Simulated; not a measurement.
Q: Name crystals whose computed values (PBEsol (plane waves, PAW)) fall in these windows: gap (eV) 1.9 to 2.4; HSE06 gap (eV) 2.7 to 3.9; Θ_D (K) 540 to 740.

A: 

```json
[
 {"crystal": "NaNbO3, Pnma (Na on 4c, Nb on 4a, O on 4c, O on 8d)", "gap (eV)": "2.05", "HSE06 gap (eV)": "3.40", "Θ_D (K)": "628"},
 {"crystal": "KMgH3, cubic perovskite", "gap (eV)": "2.36", "HSE06 gap (eV)": "3.61", "Θ_D (K)": "615"},
 {"crystal": "KTaO3, cubic perovskite", "gap (eV)": "2.14", "HSE06 gap (eV)": "3.58", "Θ_D (K)": "606"}
]
```
Others may fit too.

Standing as an ambient phase not checked: KMgH3, cubic perovskite. All cells were relaxed under the symmetry of their starts (and spin orders); stability against distortions was not tested throughout. Rows with no word on spin ran without spin polarisation. Spin–orbit coupling is left out wherever it is not named.

Potentials: the later of the program's two PAW sets.
